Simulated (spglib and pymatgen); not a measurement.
## MnF2 in P4₂/mnm

Space group P4₂/mnm (No. 136); a = 4.873 Å, b = 4.873 Å, c = 3.310 Å, α = 90.00°, β = 90.00°, γ = 90.00°

```json
[
 {"atom": "Mn", "site": "2a", "symmetry": "m.mm", "x": "0.0000", "y": "0.0000", "z": "0.0000"},
 {"atom": "F", "site": "4f", "symmetry": "m.2m", "x": "0.3048", "y": "0.3048", "z": "0.0000"}
]
```

Q: Generate every atomic position in the conventional cell.

A: 6 atoms, in fractional coordinates:

```tsv
atom	x	y	z
Mn	0.0000	0.0000	0.0000
Mn	0.5000	0.5000	0.5000
F	0.1952	0.8048	0.5000
F	0.3048	0.3048	0.0000
F	0.6952	0.6952	0.0000
F	0.8048	0.1952	0.5000
```

Structure: Materials Project mp-560902, relaxed with DFT. Worked out with spglib and pymatgen to 0.01 Å.
